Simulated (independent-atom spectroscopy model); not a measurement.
X-ray reflectivity of CoSi₂ / GaN

Calculated: specular X-ray reflectivity by Parratt recursion with Névot-Croce roughness and Henke factors; no beam divergence or background; θ is the grazing angle of incidence, not 2θ. Photon energy 17479.3 eV; layers from the top.

```
layer  density (g/cm³)  thickness (nm)  roughness of its top (nm)
CoSi₂             4.92            9.54                       0.32
  GaN             6.15       substrate                       0.97
```

(θ (°), log₁₀ R): (0.100, -0.02), (0.150, -0.10), (0.200, -1.65), (0.250, -1.85), (0.300, -2.33), (0.350, -2.82), (0.400, -2.97), (0.450, -3.12), (0.500, -3.40), (0.550, -3.66), (0.600, -3.80), (0.650, -3.93), (0.700, -4.11), (0.750, -4.29), (0.800, -4.42), (0.850, -4.55), (0.900, -4.69), (0.950, -4.84), (1.000, -4.97), (1.050, -5.09), (1.100, -5.22), (1.150, -5.35), (1.200, -5.47), (1.250, -5.59), (1.300, -5.72), (1.350, -5.84), (1.400, -5.96), (1.450, -6.08), (1.500, -6.20), (1.550, -6.33), (1.600, -6.45), (1.650, -6.57), (1.700, -6.69), (1.750, -6.82), (1.800, -6.94), (1.850, -7.07), (1.900, -7.19), (1.950, -7.32), (2.000, -7.45), (2.050, -7.58), (2.100, -7.71), (2.150, -7.84), (2.200, -7.97), (2.250, -8.11), (2.300, -8.24), (2.350, -8.38), (2.400, -8.51), (2.450, -8.65), (2.500, -8.79), (2.550, -8.94)

The reflectivity stays below one half from 0.2° on. Away from its ends the grid shows no minima deeper than 0.02 in log₁₀ R, and log₁₀ R is -8.9 at 2.55°.
